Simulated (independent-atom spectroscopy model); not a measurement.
**X-ray reflectivity of LiNbO₃ / CdTe / InSb / GaP / Si**

Simulated: specular X-ray reflectivity by Parratt recursion with Névot-Croce roughness and Henke factors; no beam divergence or background; θ is the grazing angle of incidence, not 2θ. Photon energy 8047.8 eV; layers from the top.

```
 layer  density (g/cm³)  thickness (nm)  roughness of its top (nm)
LiNbO₃             4.45            7.02                        0.5
  CdTe             5.29            7.43                       0.69
  InSb             5.17            33.7                       0.94
   GaP              3.7            3.96                       0.14
    Si             2.33       substrate                       0.79
```

```
θ (°)  log₁₀ R
 0.07    -0.01
 0.09    -0.01
 0.11    -0.02
 0.13    -0.02
 0.15    -0.02
 0.17    -0.03
 0.19    -0.03
 0.21    -0.04
 0.23    -0.05
 0.25    -0.07
 0.27    -0.10
 0.29    -0.18
 0.31    -0.40
 0.33    -0.66
 0.35    -1.01
 0.37    -1.14
 0.39    -1.36
 0.41    -1.67
 0.43    -1.67
 0.45    -1.83
 0.47    -2.09
 0.49    -2.08
 0.51    -2.10
 0.53    -2.24
 0.55    -2.35
 0.57    -2.35
 0.59    -2.33
 0.61    -2.41
 0.63    -2.56
 0.65    -2.59
 0.67    -2.51
 0.69    -2.56
 0.71    -2.77
 0.73    -2.85
 0.75    -2.70
 0.77    -2.71
 0.79    -2.96
 0.81    -3.15
 0.83    -2.94
 0.85    -2.88
```

The reflectivity stays below one half from 0.31° on. Away from its ends the grid shows 3 minima deeper than 0.02 in log₁₀ R, and log₁₀ R is -2.9 at 0.85°.
